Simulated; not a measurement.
Screening note. Jullière's model turns the spin polarisations of two electrodes into a tunnel magnetoresistance; one measure of polarisation counts ballistic channels by spin.

The reference row is fcc Ni. All rows are ferromagnetic metals at this level. The counter-electrode is the reference.

Where the numbers come from: plane, G↑, G↓: PBEsol, ballistic channels at the Fermi level, averaged over 0.1 eV, imposed ferromagnetic order; ↑ is the majority spin.

Not checked to be the ambient phase: MnNi3 (Cu3Au type); Fe3Ga (Cu3Au type). Magnetic states: MnSi ferromagnetic, as set for this run (the real crystal orders as a long-pitch helix at low temperature, with smaller moments than such functionals give); FeNi3 ferromagnetic, as set for this run; MnNi3 (Cu3Au type) ferromagnetic, as set for this run; fcc Ni ferromagnetic, as set for this run; Fe3Ga (Cu3Au type) ferromagnetic, as set for this run; hcp Co ferromagnetic, as set for this run; FeAl ferromagnetic, as set for this run (real ordered FeAl shows no ferromagnetism; its moment, and so its polarisation here, is a known failure of such functionals). Cells under pressure at the level used (negative: too large): FeNi3 −4 GPa, MnNi3 (Cu3Au type) −6 GPa, fcc Ni −2 GPa, Fe3Ga (Cu3Au type) −6 GPa, hcp Co −6 GPa. Spin–orbit coupling is left out unless named.

| crystal | plane | G↑/A (10¹⁵ S/m²) | G↓/A (10¹⁵ S/m²) |
|---|---|---|---|
| MnSi (P2₁3) | (001) | 0.09 | 0.33 |
| FeNi3 (Cu3Au type) | (001) | 0.51 | 0.42 |
| MnNi3 (Cu3Au type) | (001) | 0.57 | 0.39 |
| fcc Ni, reference | (111) | 0.47 | 1.33 |
| Fe3Ga (Cu3Au type) | (001) | 0.17 | 0.23 |
| hcp Co | (100) | 0.46 | 0.62 |
| FeAl (CsCl type) | (001) | 0.27 | 0.89 |

Working rules: total = G↑ + G↓; P = (G↑ − G↓)/total; TMR = 2PP_ref/(1 − PP_ref); size |P|.

Question: Work out total conductance, polarisation, Jullière TMR and size of the polarisation for Fe3Ga (Cu3Au type).

Answer: 
- total conductance: 0.17 + 0.23 = 0.400 × 10¹⁵ S/m²
- P = (0.17 − 0.23)/0.400 = −0.150
- Jullière TMR: 200 × (−0.150) × (−0.478)/(1 − (−0.150) × (−0.478)) = 15 %
- size of the polarisation: |−0.150| = 0.15

Question: Rank all rows by size of the polarisation, highest first.

Answer: The same steps for every row:

| crystal | total G/A (10¹⁵ S/m²) | polarisation | Jullière TMR (%) | size of P |
|---|---|---|---|---|
| MnSi (P2₁3) | 0.420 | −0.571 | 75 | 0.57 |
| FeNi3 (Cu3Au type) | 0.930 | 0.097 | −9 | 0.10 |
| MnNi3 (Cu3Au type) | 0.960 | 0.188 | −16 | 0.19 |
| fcc Ni, reference | 1.800 | −0.478 | 59 | 0.48 |
| Fe3Ga (Cu3Au type) | 0.400 | −0.150 | 15 | 0.15 |
| hcp Co | 1.080 | −0.148 | 15 | 0.15 |
| FeAl (CsCl type) | 1.160 | −0.534 | 69 | 0.53 |

Ranking by size of the polarisation, highest first: MnSi (0.57 ± 0.048) ≈ FeAl (0.53 ± 0.032), fcc Ni (0.48 ± 0.032), MnNi3 (Cu3Au type) (0.19 ± 0.040) ≈ Fe3Ga (Cu3Au type) (0.15 ± 0.052) ≈ hcp Co (0.15 ± 0.040) ≈ FeNi3 (0.10 ± 0.041). The ± follows from allowances picked for this note (G↑ 5 % and 0.01 10¹⁵ S/m², G↓ 5 % and 0.01 10¹⁵ S/m², 0.015 on the figure itself), carried to first order and added in quadrature; ≈ joins neighbours closer than their two ± added in quadrature. 2 of the 6 others clearly beat the reference on this figure.

Drawn were familiar ferromagnets and crystals whose ferromagnetic order came lowest or stable in another run. Tunnelling weights states by their decay in the barrier, so a crystalline barrier can reverse or far exceed this estimate. A negative TMR means opposite signs of P. Cells are taken as filed or relaxed beforehand. Rows are perfect crystals in the structures named, stable or not; films, defects and interfaces will differ. Rows were sampled with a lean to familiar crystals, related or not, whatever their agreement with measurement; tables with many equal figures were not kept. Both spins conduct in every row. As a rule kept out of such tables: 4f compounds, cells found unstable in the tests at hand, cells close to a higher symmetry, and runs set to a pressure or over 12 % in volume from the crystal's fullest run.
